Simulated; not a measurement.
ZnSe:
```xyz
2
Lattice="0.0000 2.8665 2.8665 2.8665 0.0000 2.8665 2.8665 2.8665 0.0000" Properties=species:S:1:pos:R:3 pbc="T T T"
Se     4.2998     4.2998     4.2998
Zn     0.0000     0.0000     0.0000
```

Relaxed with PBE.

Problem. Give charges and volumes of the independent atoms from Bader basins, PBE in a plane-wave PAW code.

Solution. 

```
atom  Bader charge (e)  Bader volume (Å³)
----  ----------------  -----------------
Se1              -0.75               31.3
Zn2              +0.75               15.8
```

Space group F-43m (zinc blende). The PBE relaxation kept the symmetry of its start; phonons on a q-mesh show no instability.

Potentials: the later of the program's two PAW sets.
